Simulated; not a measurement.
TiNi$_{4}$GeO$_{8}$:
```cif
data_GeNi4O8Ti
_chemical_formula_sum 'Ti1 Ni4 Ge1 O8'
_space_group_name_H-M_alt 'P 1'
_space_group_IT_number 1
_cell_length_a 5.84887
_cell_length_b 5.84887
_cell_length_c 5.84887
_cell_angle_alpha 60.000
_cell_angle_beta 60.000
_cell_angle_gamma 60.000
loop_
_space_group_symop_operation_xyz
  'x, y, z'
loop_
_atom_site_label
_atom_site_type_symbol
_atom_site_fract_x
_atom_site_fract_y
_atom_site_fract_z
_atom_site_occupancy
Ti1 Ti 0.00000 0.00000 0.00000 1
Ni1 Ni 0.62566 0.62566 0.12303 1
Ni2 Ni 0.62566 0.12303 0.62566 1
Ni3 Ni 0.12303 0.62566 0.62566 1
Ni4 Ni 0.62566 0.62566 0.62566 1
Ge1 Ge 0.25000 0.25000 0.25000 1
O1 O 0.87196 0.87196 0.38413 1
O2 O 0.87196 0.38413 0.87196 1
O3 O 0.38413 0.87196 0.87196 1
O4 O 0.87196 0.87196 0.87196 1
O5 O 0.37489 0.37489 0.87534 1
O6 O 0.37489 0.87534 0.37489 1
O7 O 0.87534 0.37489 0.37489 1
O8 O 0.37489 0.37489 0.37489 1
```
The run started spin-polarised and ended ferromagnetic.

Relaxed with r²SCAN.

Question: Tabulate the valence density and the electron localisation function along the shortest Ni–O contact (2.04 Å), the unnamed program at the r²SCAN level (PAW).

Answer: 

| distance from Ni (Å) | density (e/Å³) | ELF |
|---|---|---|
| 0.20 | 41.24 | 0.63 |
| 0.31 | 25.55 | 0.53 |
| 0.41 | 13.60 | 0.41 |
| 0.51 | 6.52 | 0.29 |
| 0.61 | 3.03 | 0.20 |
| 0.71 | 1.45 | 0.13 |
| 0.82 | 0.76 | 0.09 |
| 0.92 | 0.51 | 0.09 |
| 1.02 | 0.49 | 0.15 |
| 1.12 | 0.60 | 0.38 |
| 1.22 | 0.82 | 0.67 |
| 1.32 | 1.22 | 0.81 |
| 1.43 | 1.90 | 0.83 |
| 1.53 | 2.98 | 0.81 |
| 1.63 | 4.36 | 0.75 |
| 1.73 | 5.72 | 0.62 |
| 1.83 | 6.77 | 0.44 |

The density is the valence pseudo-density with augmentation charge, so density and ELF within about 1 Å of a nucleus are not all-electron values.

Space group F-43m. The workflow started from a Materials Project entry (that database holds measured and hypothetical structures alike); the Crystallography Open Database copy checked does not list it. With Ti and Ge taken as one species the cell has the higher symmetry Fd-3m, so it may be an ordered model of a mixed-site phase. Whether it is the stable phase at ambient conditions was not checked. Symmetry was held in the r²SCAN relaxation; its stability against distortions is not shown here. Spin order of the final state: ferromagnetic, chosen from 3 collinear starts compared on coarse meshes (ties went to the first, and starts can fall back to one state), not a proven ground state. Other orbital occupations within this spin state were not tried. No Hubbard U is applied.

Potentials: the later of the program's two PAW sets.
